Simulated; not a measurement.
CaCl2:
```cif
data_Ca4Cl8
_chemical_formula_sum 'Ca4 Cl8'
_space_group_name_H-M_alt 'Pbcn'
_space_group_IT_number 60
_space_group_name_Hall '-P 2n 2ab'
_cell_length_a 6.28624
_cell_length_b 7.65607
_cell_length_c 6.92453
_cell_angle_alpha 90.000
_cell_angle_beta 90.000
_cell_angle_gamma 90.000
loop_
_atom_site_label
_atom_site_type_symbol
_atom_site_symmetry_multiplicity
_atom_site_Wyckoff_symbol
_atom_site_fract_x
_atom_site_fract_y
_atom_site_fract_z
_atom_site_occupancy
Ca1 Ca 4 c 0.00000 0.15234 0.75000 1
Cl1 Cl 8 d 0.23741 0.10900 0.42149 1
```

Relaxed at zero pressure with r²SCAN (plane waves, PAW).

Question: The volume is raised by 6 % and shape and atoms relax at that volume. What pressure results, and how do the axes share the change?

Answer: -1.7 GPa; a 2.5 %, b 1.7 %, c 1.7 %; the energy rises by 9 meV/atom.

Question: The gap sampled on the k-mesh is 6.20 eV before. And after?

Answer: 6.19 eV.

Question: Give the new structure.

Answer: 
Space group Pbcn (No. 60); a = 6.4430 Å, b = 7.7854 Å, c = 7.0425 Å, α = β = γ = 90.00°

```
atom  site  symmetry       x       y       z
----  ----  --------  ------  ------  ------
Ca      4c       .2.  0.0000  0.1508  0.7500
Cl      8d         1  0.2297  0.1148  0.4185
```

The phase is kept; no other phase was compared at this pressure.

The workflow started from a Materials Project entry (that database holds measured and hypothetical structures alike); the Crystallography Open Database copy checked does not list it. COD files the formula under space group No. 58, so this cell is another polymorph or a model. Whether it is the stable phase at ambient conditions was not checked. The cell was relaxed with r²SCAN under the symmetry of its start; its stability against distortions is not shown here.

Potentials: the later of the program's two PAW sets.
